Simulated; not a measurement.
AlP:
```cif
data_Al3P3
_chemical_formula_sum 'Al3 P3'
_space_group_name_H-M_alt 'P6222'
_space_group_IT_number 180
_space_group_name_Hall 'P 62 2 (0 0 4)'
_cell_length_a 3.82094
_cell_length_b 3.82094
_cell_length_c 8.63262
_cell_angle_alpha 90.000
_cell_angle_beta 90.000
_cell_angle_gamma 120.000
loop_
_atom_site_label
_atom_site_type_symbol
_atom_site_symmetry_multiplicity
_atom_site_Wyckoff_symbol
_atom_site_fract_x
_atom_site_fract_y
_atom_site_fract_z
_atom_site_occupancy
Al1 Al 3 d 0.50000 0.00000 0.50000 1
P1 P 3 c 0.50000 0.00000 0.00000 1
```

Relaxed with PBEsol.

Problem. Decompose the optical modes at the zone centre into irreducible representations, and say which are infrared and Raman allowed.

Solution. Point group 622: Γ_opt = A2 + 2B1 + 2B2 + 3E1 + 2E2. Infrared: A2, E1. Raman: E1, E2.

Problem. Assign frequencies (DFPT, PBEsol (plane waves, PAW); without the LO–TO term).

Solution. B1 105, E1 108, B2 110, B1 262, E2 282, E1 344, A2 406, E1 413, E2 437, B2 468 cm⁻¹.

Subscripts of B labels follow the axes of the standard setting.

Space group P6_222. The start of the workflow was typed in or built on a structure type; neither database checked (COD, Materials Project) lists it. It is not the phase usual at ambient conditions (space group No. 216). The cell was relaxed with PBEsol under the symmetry of its start; of distortions, only those at the zone centre were tested.

Potentials: the earlier of the program's two PAW sets. The files were generated under PBE; for other functionals the program regenerates the frozen cores, and for LDA and PBEsol the local potential too.
